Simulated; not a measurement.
TlSbTe2, first-principles data

TlSbTe₂:
```cif
data_Sb3Te6Tl3
_chemical_formula_sum 'Te6 Sb3 Tl3'
_space_group_name_H-M_alt 'R-3m :H'
_space_group_IT_number 166
_space_group_name_Hall '-R 3 2"'
_cell_length_a 4.49952
_cell_length_b 4.49952
_cell_length_c 23.81578
_cell_angle_alpha 90.000
_cell_angle_beta 90.000
_cell_angle_gamma 120.000
loop_
_atom_site_label
_atom_site_type_symbol
_atom_site_symmetry_multiplicity
_atom_site_Wyckoff_symbol
_atom_site_fract_x
_atom_site_fract_y
_atom_site_fract_z
_atom_site_occupancy
Te1 Te 6 c 0.00000 0.00000 0.23888 1
Sb1 Sb 3 b 0.00000 0.00000 0.50000 1
Tl1 Tl 3 a 0.00000 0.00000 0.00000 1
```
(The calculation used a cell of 4 atoms; values per cell refer to that cell.)

Space group R-3m (No. 166); conventional cell a = b = 4.4995 Å, c = 23.8158 Å, α = β = 90.00°, γ = 120.00°.

Method: PBE (plane waves, PAW). The cell and atoms are relaxed at this level. Other levels are named where they apply.

### Cell and energy

```json
{
 "volume_per_atom": "34.80 Å³",
 "density": "6.94 g/cm³",
 "Formation energy from the elements (no fitted shifts)": "-0.23 eV/atom"
}
```

### Electronic structure

```json
{
 "band_gap": "0.18 eV (direct)",
 "valence_band_maximum": "at Γ",
 "conduction_band_minimum": "at Γ",
 "electron_effective_mass": "0.073, 0.092, 0.092 mₑ (principal values)",
 "hole_effective_mass": "0.078, 0.13, 0.13 mₑ (principal values)"
}
```

### Mechanics

```json
{
 "Bulk modulus (Birch–Murnaghan fit)": "29.4 GPa",
 "Pressure derivative B′": "4.9"
}
```

The workflow started from an entry of the Crystallography Open Database (COD). Whether it is the stable phase at ambient conditions was not checked. The PBE relaxation kept the symmetry of its start; whether a distortion lowers the energy is not shown. The references are the lowest solids computed at this level, not always the standard phases. Spin–orbit coupling is left out wherever it is not named.

Potentials: the later of the program's two PAW sets.
